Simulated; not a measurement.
A run. Input:

Input:
```yaml
crystal:
  lattice:
    - [3.2949703484, -2.0360666672, 0.0]
    - [3.2949703484, 2.0360666672, 0.0]
    - [0.0, 0.0, 8.0914153817]
  atoms:
    - { symbol: Cl, position: [0.8755460681, 0.1244539319, 0.6088773515] }
    - { symbol: Cl, position: [0.1244539319, 0.8755460681, 0.3911226485] }
    - { symbol: Cl, position: [0.6244539319, 0.3755460681, 0.1088773515] }
    - { symbol: Cl, position: [0.3755460681, 0.6244539319, 0.8911226485] }
kpoints:
  mp_grid: { grid: [8, 8, 4] }
  band_path:
    path:
      - [[0.0, 0.0, 0.0], [0.5, 0.5, 0.0], [0.3454599001, 0.6545400999, 0.0]]  # Γ-Y-F_0
      - [[-0.3454599001, 0.3454599001, 0.0], [0.0, 0.0, 0.0], [0.0, 0.0, 0.5], [-0.3454599001, 0.3454599001, 0.5]]  # Δ_0-Γ-Z-B_0
      - [[0.3454599001, 0.6545400999, 0.5], [0.5, 0.5, 0.5], [0.5, 0.5, 0.0]]  # G_0-T-Y
      - [[0.0, 0.0, 0.0], [0.0, 0.5, 0.0], [0.0, 0.5, 0.5], [0.0, 0.0, 0.5], [0.5, 0.5, 0.5]]  # Γ-S-R-Z-T
      - [VBM, CBM]
    npoints: 10
basis: { xc_grid: 2 }
hamiltonian:
  xc: pbe
  dispersion: d3bj
  pseudopotentials: { paw: { folder: ./paw }, kind: paw }
scf:
  n_extra_bands: 8
  convergence: { dr2_threshold: 0.0000000001 }
  occupations: { method: fixed }
checkpoint: { write: static.run }
output:
  forces: true
  stress: true
  eigenvalues: true
  cutoff_correction: 700 eV
  dos:
    e_range: [-15.0, 12.0]
    de: 0.05
    nscf_kmesh: { grid: [12, 12, 5] }
    projected: { site_lists: { cell: [Cl] } }
```

Output (shortened):

```
Pseudopotential: Cl, paw, valence charge 7
Functional definition: PBE
Crystal: 4 atoms, lattice volume = 108.567 Å³
Basis set: ecut = 420 eV, 2135 PW (Γ), exchange–correlation on 54×54×120 points (8 copies of the dense FFT grid, shifted against one another)
Bands: 22, of which v1, the nominal top of the filled ones, is band 14 counted from 1 (13 counted from 0)
Symmetry: 8 space group operations
Space group: Cmce (ITA 64), of the structure as read, at distance tolerance 4.8e-5 Å
k-points: 63 of 256
SCF iter   1: F=—  HF=-4319.049726 eV  |F-HF|=—  |Δ(HF+E_count)|=         —  Δρ=4.90e-2  dr2=1.36e0  ethr=3.10e-3  ⟨swp⟩=5.1  Hψ=6272  notcnv=0  defer=378
preconditioner: auto → Resta (q_TF=auto, 2.177 Å⁻¹)
SCF iter   2: F=—  HF=-4318.660572 eV  |F-HF|=—  |Δ(HF+E_count)|=   3.89e-1  Δρ=2.41e-2  dr2=3.40e-1  ethr=3.10e-3  ⟨swp⟩=2.0  Hψ=2016  notcnv=0  defer=378
SCF iter   3: F=—  HF=-4318.558202 eV  |F-HF|=—  |Δ(HF+E_count)|=   1.02e-1  Δρ=1.79e-3  dr2=1.88e-3  ethr=1.21e-3  ⟨swp⟩=2.1  Hψ=2193  notcnv=0  defer=378
SCF iter   4: F=—  HF=-4318.558686 eV  |F-HF|=—  |Δ(HF+E_count)|=   4.84e-4  Δρ=4.96e-4  dr2=2.25e-4  ethr=6.71e-6  ⟨swp⟩=2.1  Hψ=2908  notcnv=0  defer=378
SCF iter   5: F=—  HF=-4318.558894 eV  |F-HF|=—  |Δ(HF+E_count)|=   2.08e-4  Δρ=8.77e-5  dr2=8.43e-6  ethr=8.05e-7  ⟨swp⟩=2.7  Hψ=2155  notcnv=0  defer=378
SCF iter   6: F=—  HF=-4318.558881 eV  |F-HF|=—  |Δ(HF+E_count)|=   1.25e-5  Δρ=2.08e-5  dr2=3.46e-7  ethr=3.01e-8  ⟨swp⟩=2.1  Hψ=1947  notcnv=0  defer=376
SCF iter   7: F=—  HF=-4318.558881 eV  |F-HF|=—  |Δ(HF+E_count)|=   7.79e-8  Δρ=3.23e-6  dr2=1.31e-8  ethr=1.23e-9  ⟨swp⟩=2.0  Hψ=1853  notcnv=0  defer=373
SCF iter   8: F=—  HF=-4318.558881 eV  |F-HF|=—  |Δ(HF+E_count)|=   1.07e-8  Δρ=1.27e-6  dr2=1.78e-9  ethr=4.66e-11  ⟨swp⟩=2.2  Hψ=2068  notcnv=0  defer=373
SCF iter   9: F=-4318.558881 eV  HF=-4318.558881 eV  |F-HF|=2.73e-12  |Δ(HF+E_count)|=  3.18e-10  Δρ=2.00e-7  dr2=3.98e-11  ethr=1.00e-12  ⟨swp⟩=13.8  Hψ=11983  notcnv=0
SCF 1 converged in 9 iterations: F = -4318.558881 eV  dr2 = 3.98e-11
NSCF: frozen V_eff on 52 k-points
NSCF: frozen V_eff on 52 k-points
NSCF: frozen V_eff on 52 k-points
NSCF: frozen V_eff on 52 k-points
NSCF: frozen V_eff on 28 k-points
NSCF: frozen V_eff on 7 k-points
NSCF: frozen V_eff on 5 k-points
NSCF: frozen V_eff on 5 k-points
NSCF: frozen V_eff on 125 k-points
NSCF: frozen V_eff on 129 k-points
SCF converged after 9 iterations
Free energy (F): -4318.558881 eV
Harris-Foulkes:  -4318.558881 eV  (|F-HF|=2.73e-12)
Internal energy: -4318.558881 eV  (E = F + TS)
E sigma→0 (E₀):  -4318.558881 eV
Estimated correction to a cutoff of 700 eV: -0.000773 eV
Fermi energy:    1.057121 eV
--- Per-component energies (eV) ---
  E_band       = -134.722679
  E_kinetic    = 606.167147
  E_local      = -1044.699324  (includes V_loc(G=0)·N_el)
  E_nonlocal   = 125.575833
  E_hartree    = 325.181998
  E_xc         = -426.699209
  E_vxc        = -461.582352  (∫ρ·V_xc dr)
  E_paw        = -2635.366477  (= ΣΔE_a)
  E_vpaw       = -10.548479  (= ΣTr[D̂ρ^β])
  E_aug_tail   = 0.000458  (compensation charges beyond the density's cutoff)
  E_ewald      = -1268.066966
  E_disp       = -0.652341  (pairwise vdW)
  E_smearing   =  0.000000  (= −TS)
  E_closure    = 0.000000  (closes the sum)
  Σ components = -4318.558881   (vs F -4318.558881, Δ=0.00e0)
  [band-id]    e_kinetic+e_local+e_nonlocal+2·e_hartree+e_vxc+e_vpaw+e_augmentation_tail = -134.722721   (vs E_band -134.722679, Δ=-4.18e-5)
--- Forces (eV/Å), atoms counted from 1 ---
  atom   1  Cl     0.00000000    -0.00025969    -0.00043394
  atom   2  Cl     0.00000000     0.00025969     0.00043394
  atom   3  Cl     0.00000000     0.00025969    -0.00043394
  atom   4  Cl     0.00000000    -0.00025969     0.00043394
  max |Σ_I F_I| component: 0.00e0 eV/Å
--- Stress (GPa, compression-positive) ---
        0.003817       0.000000       0.000000
        0.000000      -0.003457       0.000000
        0.000000       0.000000      -0.000661
  P = ⅓ Tr σ = -0.0001 GPa (-0.001 kbar)
--- Band table (eV; the first three rows and the last of 63) ---
  k-point 0: bands = ["-15.6678", "-15.3075", "-11.9855", "-11.0235", "-4.6290", "-3.2464", "-1.5496", "-1.4092", "-1.3096", "-1.1344", "0.0681", "0.6856", "0.8475", "1.0571", "3.2502", "4.1043", "7.8912", "8.2053", "9.4520", "10.8583", "11.7337", "11.8588"]
  k-point 1: bands = ["-15.6220", "-15.3688", "-11.8462", "-11.1695", "-4.4467", "-3.4950", "-1.4635", "-1.2988", "-1.2860", "-1.1624", "0.0585", "0.5375", "0.8807", "1.0286", "3.3415", "3.9382", "8.0579", "8.3247", "9.7408", "10.7166", "11.6064", "11.6455"]
  k-point 2: bands = ["-15.5029", "-15.5029", "-11.5112", "-11.5112", "-3.9970", "-3.9970", "-1.2943", "-1.2943", "-1.2264", "-1.2264", "0.2236", "0.2236", "0.9570", "0.9570", "3.6046", "3.6046", "8.3298", "8.3298", "10.3682", "10.3682", "11.5117", "11.5117"]
  k-point 62: bands = ["-15.3227", "-15.3227", "-11.3945", "-11.3945", "-3.9537", "-3.9537", "-2.6879", "-2.6879", "-1.5481", "-1.5481", "0.1363", "0.1363", "0.3146", "0.3146", "3.5608", "3.5608", "10.0187", "10.0187", "10.7704", "10.7704", "11.2228", "11.2228"]
```

Cost: about 40 core-seconds (a rough figure) on shared cores.

The PBE+D3(BJ) relaxation kept the symmetry of its start. The substance is a gas or liquid at ambient conditions; this is its low-temperature solid.

Potentials: the earlier of the program's two PAW sets.

The program is a plane-wave DFT code.
